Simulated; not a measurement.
Structure search for TaCuN2

All numbers below come from DFT PBE, scalar-relativistic, plane waves, PAW. All cells share a 420 eV cutoff and Γ-centred k meshes spaced at most about 0.3 Å⁻¹ (about 0.25 or finer for metals, 2π included). No spin polarisation.

The zero of energy is the elements' standard structures at the same level (N₂ as a molecule); no fitted shifts are applied.

Temperature and zero-point effects are left out. The comparison covers the computed candidates alone. These runs have no spin–orbit coupling, which can matter for Ta. Kohn–Sham gaps at this level usually fall short of measured ones.

Invented guesses and database cells were relaxed alike, and ends that match in structure were merged. ΔE counts from the first row. Coordination counts N atoms around Cu and Ta (those within 1.25 times the shortest such distance or 1.15 times the sum of covalent radii; a plus sign parts nearer from farther groups). The ends were matched against large subsets of the Crystallography Open Database and the Materials Project, so a missing match doesn't prove that a structure is unreported.

| # | reached from | type and space group | atoms | Å³/atom | coordination | ΔE (meV/atom) | gap on mesh (eV) | in databases |
| --- | --- | --- | --- | --- | --- | --- | --- | --- |
| 1 | a relaxed cell, shaken at random and relaxed again | C2/m (No. 12) | 8 | 12.6 | Ta 6, Cu 2 | 0 | 0.43 | - |
| 2 | a measured cell (COD) | delafossite, R-3m (No. 166) | 4 | 12.6 | Ta 6, Cu 2 | 9 | 0.53 | COD |
| 3 | ScAuO2 type (P6_3/mmc) | P6_3/mmc (No. 194) | 8 | 12.6 | Ta 6, Cu 2 | 10 | 0.60 | - |
| 4 | TmCuTe2 type (P3m1) | P3m1 (No. 156) | 4 | 11.4 | Ta 6, Cu 1+3 | 100 | 0.80 | - |
| 5 | random cell | P-6m2 (No. 187) | 4 | 12.4 | Ta 6, Cu 2 | 188 | 0.00 | - |

The lowest: Space group C2/m (No. 12), monoclinic, a = 11.809 Å, b = 3.159 Å, c = 5.468 Å, β = 99.1°. Ta has 3 N at 2.02–2.04 Å, 3 N at 2.19–2.22 Å, 6 Ta at 3.14–3.23 Å and 3 Cu at 3.25–3.26 Å; Cu on its first site is surrounded by 2 N at 1.87 Å, 6 Cu at 3.16 Å and 2 Ta at 3.25 Å; Cu on its second site is surrounded by 2 N at 1.85 Å, 6 Cu at 3.16 Å and 4 Ta at 3.26 Å; N on its first site has 1 Cu at 1.87 Å, 1 Ta at 2.02 Å and 2 Ta at 2.19 Å; N on its second site has 1 Cu at 1.85 Å, 2 Ta at 2.04 Å and 1 Ta at 2.22 Å. Its energy over the elements is −0.537 eV/atom. It lies below the elements, which doesn't yet make it stable against other compounds or structures. It is the arrangement that the Crystallography Open Database (COD) lists, in a distorted form, which lowers it by 9 meV/atom.

```xyz
8
Lattice="5.9046 -1.5794 0.0000 5.9046 1.5794 0.0000 -0.8685 0.0000 5.3991" Properties=species:S:1:pos:R:3 pbc="T T T"
Ta    2.9524    0.0000    1.3569
Ta    7.9883    0.0000    4.0422
Cu    5.9046    0.0000    0.0000
Cu   -0.4342    0.0000    2.6995
N     7.7438    0.0000    0.3255
N     1.4009    0.0000    2.9405
N     3.1970    0.0000    5.0735
N     9.5399    0.0000    2.4585
```

The second: Space group R-3m (No. 166), trigonal, a = 3.154 Å, c = 17.526 Å. Ta is surrounded by 6 N at 2.11 Å; Cu is surrounded by 2 N at 1.86 Å; around N lie 1 Cu at 1.86 Å and 3 Ta at 2.11 Å. Counting N atoms around Cu and Ta, the first and the second both have Ta 6, Cu 2. The first is the arrangement of the second in a distorted form. Cells relaxed within their symmetry can be saddle points. Some candidate types were left out of the draw beforehand, so a known form may be missing.
